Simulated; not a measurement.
Task: GaN (rock salt, Fm-3m) is relaxed with plane-wave PAW PBE. What lattice parameters of the conventional cell result?

Result: a = 4.268 Å.

Task: Is it a metal or does it have a gap at this level?

Result: A gap of 0.41 eV, indirect.

This is a known high-pressure phase of the composition, computed here at zero pressure and temperature. Symmetry was held in the PBE relaxation; its stability against distortions is not shown here. The volume moved by -25 % from the start of the relaxation. Spin–orbit coupling is left out wherever it is not named.

Potentials: the later of the program's two PAW sets.
